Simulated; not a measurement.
Input:

Input:
```yaml
crystal:
  lattice:
    - [0.0, 2.2309278024, 2.2309278024]
    - [2.2309278024, 0.0, 2.2309278024]
    - [2.2309278024, 2.2309278024, 0.0]
  atoms:
    - { symbol: C, position: [0.0, 0.0, 0.0] }
    - { symbol: Ta, position: [0.5, 0.5, 0.5] }
kpoints:
  mp_grid: { grid: [16, 16, 16] }
hamiltonian:
  xc: r2scan
  pseudopotentials: { kind: paw }
scf:
  occupations: { method: gaussian, width: 0.05 }
checkpoint: { read: metal.run }
output: { bader: true, populations: true }
```

Output (shortened):

```
Pseudopotential: C, paw, valence charge 4
Pseudopotential: Ta, paw, valence charge 13
Functional definition: r2SCAN
Crystal: 2 atoms, lattice volume = 22.207 Å³
Basis set: ecut = 500 eV, 537 PW (Γ), exchange–correlation on 96×96×96 points (64 copies of the dense FFT grid, shifted against one another)
Bands: 17, of which v1, the nominal top of the filled ones, is band 9 counted from 1 (8 counted from 0)
Symmetry: 48 space group operations
Space group: Fm-3m (ITA 225), of the structure as read, at distance tolerance 2.8e-5 Å
k-points: 145 of 4096
Stability of the state it starts from, as read at its close in the unpolarized treatment …
iter 1 solved again at ethr=1.20e-8 eV; its pass at ethr=3.10e-3 eV (dr2=2.04e-6 eV) is discarded
SCF iter   1: F=—  HF=-10197.368952 eV  |F-HF|=—  |Δ(HF+E_count)|=         —  Δρ=2.05e-7  dr2=6.32e-12  dr2_τ=3.50e-12  ethr=1.20e-8  ⟨swp⟩=3.5  Hψ=20103  notcnv=0
preconditioner: auto → none
SCF iter   2: F=-10197.368952 eV  HF=-10197.368952 eV  |F-HF|=3.64e-12  |Δ(HF+E_count)|=   5.69e-8  Δρ=1.89e-7  dr2=9.99e-12  dr2_τ=3.35e-12  ethr=1.00e-12  ⟨swp⟩=5.5  Hψ=8265  notcnv=0
SCF 1 converged in 2 iterations: F = -10197.368952 eV  dr2 = 9.99e-12
SCF converged after 2 iterations
Free energy (F): -10197.368952 eV
Harris-Foulkes:  -10197.368952 eV  (|F-HF|=3.64e-12)
Internal energy: -10197.368395 eV  (E = F + TS)
E sigma→0 (E₀):  -10197.368674 eV
Entropy (-TS):   -0.000557 eV (-0.279 meV/atom)
Fermi energy:    19.958207 eV
--- Per-component energies (eV) ---
  E_band       = -80.631703
  E_kinetic    = 457.959547
  E_local      = -555.672492  (includes V_loc(G=0)·N_el)
  E_nonlocal   = 40.695498
  E_hartree    = 189.218493
  E_xc         = -253.410268
  E_vxc        = -289.162534  (∫ρ·V_xc dr)
  E_paw        = -8523.813466  (= ΣΔE_a)
  E_vpaw       = -127.291652  (= ΣTr[D̂ρ^β])
  E_aug_tail   = 0.000086  (compensation charges beyond the density's cutoff)
  E_vtau       = 14.402847  (kinetic-family band-sum trace: ∫τ·v_τ [+ j·A + Jᵃ·Aᵃ] dr)
  E_ewald      = -1551.564739
  E_core_change = -0.781054  (= ΣΔE_core)
  E_smearing   = -0.000557  (= −TS)
  E_closure    = 0.000000  (closes the sum)
  Σ components = -10197.368952   (vs F -10197.368952, Δ=0.00e0)
  [band-id]    e_kinetic+e_local+e_nonlocal+2·e_hartree+e_vxc+e_vpaw+e_augmentation_tail+e_vtau = -80.631716   (vs E_band -80.631703, Δ=-1.27e-5)
--- Band table (eV; the first three rows and the last of 145) ---
  k-point 0: bands = ["-50.7990", "-16.3981", "-16.3981", "-16.3981", "4.3066", "18.6427", "18.6427", "18.6427", "19.3610", "19.3610", "19.3610", "20.6184", "20.6184", "26.9423", "30.4755", "44.2928", "44.2928"]
  k-point 1: bands = ["-50.7971", "-16.4277", "-16.4010", "-16.4010", "4.4185", "17.9575", "18.2965", "18.2965", "19.0824", "19.0824", "19.8028", "21.4695", "21.4695", "27.1739", "30.7554", "43.0392", "43.6930"]
  k-point 2: bands = ["-50.7918", "-16.5112", "-16.4091", "-16.4091", "4.7457", "16.8538", "17.3461", "17.3461", "19.3073", "19.3073", "20.2724", "22.8630", "22.8630", "27.7778", "31.5278", "40.9660", "42.1876"]
  k-point 144: bands = ["-50.7334", "-16.8491", "-16.8491", "-16.6636", "7.2840", "14.3922", "14.7036", "14.7036", "21.6564", "21.6564", "24.1990", "25.1774", "26.4367", "33.2662", "33.9705", "33.9705", "36.9466"]
--- Löwdin populations: 2 sites ---
  site symbol       q [e]
     0      C      4.8429
     1     Ta     12.0990
  spilling = 0.003421 (of n_electrons = 17.000000)
--- Bader charges: 2 sites ---
  site symbol  charge [e]  shift [e]
     0      C     -2.0049     0.0034
     1     Ta      2.0049     0.0034
  shift: an alarm, by how much a part of what the PAW files miss would move the charge. Where it is large, compare
  with a run on PAW files of another source; a small one proves nothing
  estimated error of the sums over rays = 8.0e-4 e
```

Cost: about 21 core-seconds (a rough figure) on shared cores.

Symmetry was held in the r²SCAN relaxation; of distortions, only those at the zone centre were tested. No spin polarisation was allowed. Spin–orbit coupling is left out wherever it is not named.

Potentials: the later of the program's two PAW sets.

The program is a plane-wave DFT code.
